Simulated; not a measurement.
**From formation energies to a reaction energy: NbHBr2**

All numbers below come from an electronic-structure code, DFT PBE, scalar-relativistic, plane waves, PAW. Settings: cutoff 420 eV, Γ-centred meshes spaced at most about 0.3 Å⁻¹, and about 0.25 Å⁻¹ or finer for metals (2π included), Gaussian smearing. No spin polarisation.

Energies over the elements count from the elements' standard structures at the same level (H₂ as a molecule), with no fitted energy shifts. The references include crystalline Br.

These are static total energies at zero pressure. Weakly bound directions are ill-defined at this level, which has no dispersion term (Nb3Br8 R-3m). The reference form of Br is held partly by dispersion forces, which this level lacks. With hydrogen, zero-point motion can shift formation energies by some tens of meV/atom.

A trial sheet of NbHBr2 (reached from: LaHBr2 type; relaxed: layer group p-6m2 (No. 78), a = 3.411 Å, b = 3.411 Å, γ = 120.0°, thickness 4.02 Å between the outermost nuclei) has a formation energy of -0.332 eV/atom. At its composition the lowest mixture among the elements and 6 reference phases computed alike (others may be missing) consists of these:

| phase | source | ΔE_f (eV/atom) |
| --- | --- | --- |
| H2 (gas) | element | 0.000 |
| Nb3Br8 (R-3m) | Materials Project | -0.947 |
| NbH2 (Fm-3m) | COD | -0.245 |

Problem. Write the balanced decomposition and find its energy per atom, per formula unit and per mole of formula units.

Solution. Balancing Nb, H and Br gives 4 NbHBr2 → H2 + Nb3Br8 + NbH2. The left side holds 16 atoms, and the products take 2/16 (H2), 11/16 (Nb3Br8) and 3/16 (NbH2) of them. The mixture therefore lies at 2/16 × (0.000) + 11/16 × (-0.947) + 3/16 × (-0.245) = -0.697 eV/atom. The reaction energy is -0.697 − (-0.332) = -0.365 eV/atom. Times 4 atoms that is -1.460 eV per NbHBr2, and times 96.485 it is -141 kJ per mole of NbHBr2. Decomposition is downhill, so the trial structure is unstable against this mixture. Entropy of the gas would favour the products further at finite temperature. The rivals are bulk phases, so the margin includes the cost of making a free sheet.
